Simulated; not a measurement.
Ca3Pd, a known structure type with other elements, at an estimated volume

```
Ca Pd
1.0
     5.78817    0.00000    0.00000
     0.00000    5.78817    0.00000
     0.00000    0.00000    5.78817
Ca Pd
6 2
Direct
  0.25000 0.00000 0.50000
  0.50000 0.75000 0.00000
  0.75000 0.00000 0.50000
  0.50000 0.25000 0.00000
  0.00000 0.50000 0.75000
  0.00000 0.50000 0.25000
  0.00000 0.00000 0.00000
  0.50000 0.50000 0.50000
```

The numbers come from plane-wave PAW DFT: r2SCAN, no spin polarisation, 500 eV, 6×6×6 Γ-centred k points, fermi-dirac occupations (width 0.0789 eV). Nothing was relaxed.

**Question.** Are the atoms at rest?

**Answer.** The forces vanish by the symmetry of the sites.

**Question.** Which element gives electrons and which takes them?

**Answer.** Bader charges in e: Ca +1.00, Pd -2.91. In the mean Ca gives up most and Pd takes most. There are 6 density maxima away from the nuclei.

**Question.** Is the cell too large or too small?

**Answer.** The pressure is 8.2 GPa (compression positive), so with the atoms held at these fractions the cell would first expand.

**Question.** What is the formation energy?

**Answer.** 0.08 eV an atom against the elements' usual phases (free molecules for gases, crystals otherwise, with no correction for O₂ or N₂), so at this geometry it isn't bound against them. Relaxing would lower it.

**Question.** What do density and ELF say about some of the short contacts?

**Answer.** Ca–Ca at 2.89 Å: least valence density 0.09 e/Å³ and ELF 0.03 there. Ca–Pd at 3.24 Å: least valence density 0.12 e/Å³ and ELF 0.16 there. These are pseudo-fields; inside the PAW spheres they differ from the all-electron ones.

**Question.** Metal or insulator?

**Answer.** It is a metal, with about 7.8 states/eV a cell as the mean within 0.25 eV of the Fermi level.

Origin: a known structure type with other elements, at an estimated volume, so it need not be a known compound.

The run behind this (8 atoms in its input) needed 50 s on one thread (processor not recorded). The program was a development build.
